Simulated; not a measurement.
CoAgO2:
```xyz
8
Lattice="2.8428 0.0000 0.0000 -1.4214 2.4619 0.0000 0.0000 0.0000 12.2427" Properties=species:S:1:pos:R:3 pbc="T T T"
Co     0.0000     0.0000     0.0000
Co     0.0000     0.0000     6.1213
Ag     1.4214     0.8206     9.1820
Ag     0.0000     1.6413     3.0607
O      1.4214     0.8206     7.0671
O      0.0000     1.6413     5.1756
O      0.0000     1.6413     0.9458
O      1.4214     0.8206    11.2969
```

x, y and z are the axes in which the lattice vectors are written.

### Question
Give the high-frequency dielectric tensor and the Born effective charge tensors of the independent atoms from DFPT, plane-wave PAW PBEsol.

### Answer

ε∞:
```
17.7  0.00  0.00
0.00  17.7  0.00
0.00  0.00  23.2
```
Z* of atom 1 (Co), rows: field, columns: displacement, in e:
```
2.55  0.00  0.00
0.00  2.55  0.00
0.00  0.00  0.16
```
Z* of atom 3 (Ag), rows: field, columns: displacement, in e:
```
0.72  0.00  0.00
0.00  0.72  0.00
0.00  0.00  2.13
```
Z* of atom 5 (O), rows: field, columns: displacement, in e:
```
-1.63   0.00   0.00
 0.00  -1.63   0.00
 0.00   0.00  -1.15
```

Space group P6_3/mmc. The workflow started from a Materials Project entry (that database holds measured and hypothetical structures alike); the Crystallography Open Database copy checked does not list it. Whether it is the stable phase at ambient conditions was not checked. The PBEsol relaxation kept the symmetry of its start; phonons on a q-mesh show no instability. No spin polarisation was allowed. No Hubbard U is applied. Scalar-relativistic: spin–orbit coupling is off unless named, which matters more the heavier the elements.

Potentials: the later of the program's two PAW sets.
